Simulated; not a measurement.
## How far is this BaH6Rh from the hull?

Level of theory: DFT PBE, scalar-relativistic, plane waves, PAW. Settings: cutoff 420 eV, Γ-centred meshes spaced at most about 0.3 Å⁻¹, and about 0.25 Å⁻¹ or finer for metals (2π included), Gaussian smearing. Spin is collinear in cells that carry moments; the others ran without spin or lost their moments.

The zero of energy is the elements' standard structures at the same level (H₂ as a molecule); no fitted shifts are applied.

These are static total energies at zero pressure. With hydrogen, zero-point motion can shift formation energies by some tens of meV/atom. The magnetic state reached may not be the lowest.

The competitors are the elements and 3 reference phases of this chemical system (from databases or known types: BaH2, BaRh2, HRh), relaxed at the same level; other known phases may be missing.

The candidate was reached from: ordered mixture on the cation sites of rhenium trioxide.

```yaml
crystal:
  lattice:
    - [0.00000, 4.14951, 4.14951]
    - [4.14951, 0.00000, 4.14951]
    - [4.14951, 4.14951, 0.00000]
  atoms:
    - { symbol: Ba, position: [0.50000, 0.50000, 0.50000] }
    - { symbol: H, position: [0.80093, 0.19907, 0.19907] }
    - { symbol: H, position: [0.19907, 0.80093, 0.80093] }
    - { symbol: H, position: [0.19907, 0.80093, 0.19907] }
    - { symbol: H, position: [0.80093, 0.19907, 0.80093] }
    - { symbol: H, position: [0.19907, 0.19907, 0.80093] }
    - { symbol: H, position: [0.80093, 0.80093, 0.19907] }
    - { symbol: Rh, position: [0.00000, 0.00000, 0.00000] }
```

Task: Is it stable, and against what?

Result: Not stable. Its formation energy is 0.064 eV/atom. The lowest competing mixture at this composition is this:

```json
{"phase": "H₂ gas", "space group": "-", "source": "element", "share of atoms": "0.5000", "ΔE_f (eV/atom)": "0.000"}
{"phase": "Rh", "space group": "-", "source": "element", "share of atoms": "0.1250", "ΔE_f (eV/atom)": "-0.0007"}
{"phase": "BaH2", "space group": "Pnma (No. 62)", "source": "Materials Project", "share of atoms": "0.3750", "ΔE_f (eV/atom)": "-0.511"}
```

The lowest database cell of Rh (-0.0007) lies slightly below the reference, hence the non-zero entry.

The mixture lies at -0.192 eV/atom, and the candidate lies 0.26 eV/atom above it. The candidate matches no cell in the subsets of the Crystallography Open Database and the Materials Project at hand. Such a cell could exist only far from equilibrium. It carries parallel moments up to 0.4 μB.
